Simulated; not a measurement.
WAs4Si2:
```yaml
crystal:
  lattice:
    - [3.62344, 0.00000, 0.00000]
    - [-1.81172, 3.13799, 0.00000]
    - [0.00000, 0.00000, 46.00000]
  atoms:
    - { symbol: As, position: [0.33333, 0.66667, 0.39219] }
    - { symbol: Si, position: [0.66667, 0.33333, 0.41634] }
    - { symbol: As, position: [0.66667, 0.33333, 0.46758] }
    - { symbol: W, position: [0.00000, 0.00000, 0.50000] }
    - { symbol: As, position: [0.66667, 0.33333, 0.53242] }
    - { symbol: Si, position: [0.66667, 0.33333, 0.58366] }
    - { symbol: As, position: [0.33333, 0.66667, 0.60781] }
```
The layer is periodic in x and y and isolated along z.

In-plane strain on the PBE-relaxed layer, atoms relaxed; PBE (plane waves, PAW). Band edges on the k-mesh, from the upper vacuum level. Strained cells keep their symmetry and size, so buckling under compression is not allowed; words on stability below refer to the unstrained layer.

| strain x / y (%) | ΔE (meV/atom) | tension xx (N/m) | tension yy (N/m) | thickness (Å) | VBM (eV) | CBM (eV) |
|---|---|---|---|---|---|---|
| -4 / -4 | 40.4 | -10.69 | -10.69 | 10.14 | -4.33 | -3.77 |
| -2 / -2 | 9.8 | -5.00 | -5.00 | 10.02 | -4.48 | -3.89 |
| -1 / 0 | 0.9 | -1.89 | -0.50 | 9.94 | -4.60 | -4.09 |
| 0 / 0 | 0.0 | 0.00 | 0.00 | 9.92 | -4.64 | -4.16 |
| 1 / 0 | 0.9 | 1.78 | 0.51 | 9.89 | -4.69 | -4.22 |
| 2 / 2 | [?] | [?] | [?] | [?] | [?] | [?] |
| 4 / 4 | [?] | [?] | [?] | [?] | [?] | [?] |

Q: Some entries are withheld; supply them.

A: 
- 4 / 4, ΔE (meV/atom): 35.7
- 4 / 4, tension xx (N/m): 8.19
- 4 / 4, tension yy (N/m): 8.19
- 4 / 4, thickness (Å): 9.74
- 4 / 4, VBM (eV): -4.86
- 4 / 4, CBM (eV): -4.57
- 2 / 2, ΔE (meV/atom): 9.2
- 2 / 2, tension xx (N/m): 4.38
- 2 / 2, tension yy (N/m): 4.38
- 2 / 2, thickness (Å): 9.82
- 2 / 2, VBM (eV): -4.81
- 2 / 2, CBM (eV): -4.38

Space group P-6m2 (MA2Z4 (prismatic core, outer Z over the empty site)-type). The layer was typed in or built on a layer type; whether it exists free-standing was not checked. The cell was relaxed with PBE under the symmetry of its start; whether a distortion lowers the energy is not shown. The run is not spin-polarised. Scalar-relativistic: spin–orbit coupling is off unless named, which matters more the heavier the elements.

Potentials: the later of the program's two PAW sets.

Edges and masses are those of Kohn–Sham bands, whose gap is no quasiparticle gap.
